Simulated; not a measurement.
Relaxed hypothetical Ir (diamond):

```
Ir
1.0
    0.00000     5.56738     5.56738
    2.78369     0.00000     2.78369
    2.78369     2.78369     0.00000
Ir
4
Direct
  0.37500   0.75000   0.75000
  0.87500   0.75000   0.75000
  0.25000   0.50000   0.50000
  0.75000   0.50000   0.50000
```

The atoms are displaced by Q × the pattern below (from a DFPT mode at L = (0.5, 0.0, 0.0), largest move 1; Q in Å), at fixed cell. It is one choice among 2 degenerate patterns. (q is in reciprocal vectors of the primitive cell; the cell shown is doubled to hold the pattern.)

| atom | x | y | z |
|---|---|---|---|
| Ir1 | -0.285 | 0.520 | -0.805 |
| Ir2 | 0.285 | -0.520 | 0.805 |
| Ir3 | 0.285 | -0.520 | 0.805 |
| Ir4 | -0.285 | 0.520 | -0.805 |

All values below come from PBE (plane waves to 420 eV, PAW, scalar-relativistic). k mesh 7×14×14 (Γ-centred), Fermi-Dirac smearing 0.05 eV. Left out: 6 of 13 points, with atoms too close for the PAW data. With partly filled bands, energies and forces of such displacements shift with the k mesh and the smearing. Ir is run without spin polarisation. Ir was placed on the diamond prototype; in this space group it isn't among the measured cells at hand, so it is a hypothetical phase, unless it forms under other conditions; the measured ambient cells at hand have space group No. 225. Ir was relaxed with its symmetry unable to fall. Spin-orbit coupling is left out, though Ir is heavy.

| Q (Å) | −dE/dQ from forces (eV/Å) |
|---|---|
| -0.140 | 18.719 |
| -0.093 | 11.590 |
| -0.047 | 5.551 |
| 0.000 | 0.000 |
| 0.047 | -5.551 |
| 0.093 | -11.590 |
| 0.140 | -18.719 |

Problem. What harmonic wavenumber does the curvature at Q = 0 give?

Solution. 204 cm⁻¹. E″ = 117.19 eV/Å², M = Σ mᵢ|uᵢ|² = 768.9 u, ν̃ = 521.5·√(|E″|/M).

(A displaced cell: forces are minus the slopes of the energy, force constants its curvatures, and phonons follow from these.)
